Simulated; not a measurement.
Input:

KNbO3:
```xyz
5
Lattice="3.9431 0.0000 0.0000 0.0000 3.9431 0.0000 0.0000 0.0000 3.9933" Properties=species:S:1:pos:R:3 pbc="T T T"
Nb     1.9716     1.9716     1.7655
K      0.0000     0.0000     3.7175
O      1.9716     1.9716     3.6414
O      1.9716     0.0000     1.6393
O      0.0000     1.9716     1.6393
```

This is the LDA-relaxed structure.

Question: All from LDA in a plane-wave PAW code, unless another level is named. Predict the smallest direct gap on the standard path.

Answer: 2.41 eV.

Question: And the band gap?

Answer: 1.58 eV (indirect).

Question: Next, the valence-band maximum?

Answer: at A.

Question: And the conduction-band minimum?

Answer: at Γ.

Question: Predict the weight of the valence-edge state by species (Voronoi cells).

Answer: O 99 %.

Space group P4mm. This is a known high-temperature phase of the composition, computed here at zero pressure and temperature. Symmetry was held in the LDA relaxation. At this level the phase is dynamically unstable (imaginary phonons). No spin polarisation was allowed. Scalar-relativistic: spin–orbit coupling is off unless named, which matters more the heavier the elements.

Potentials: the later of the program's two PAW sets.
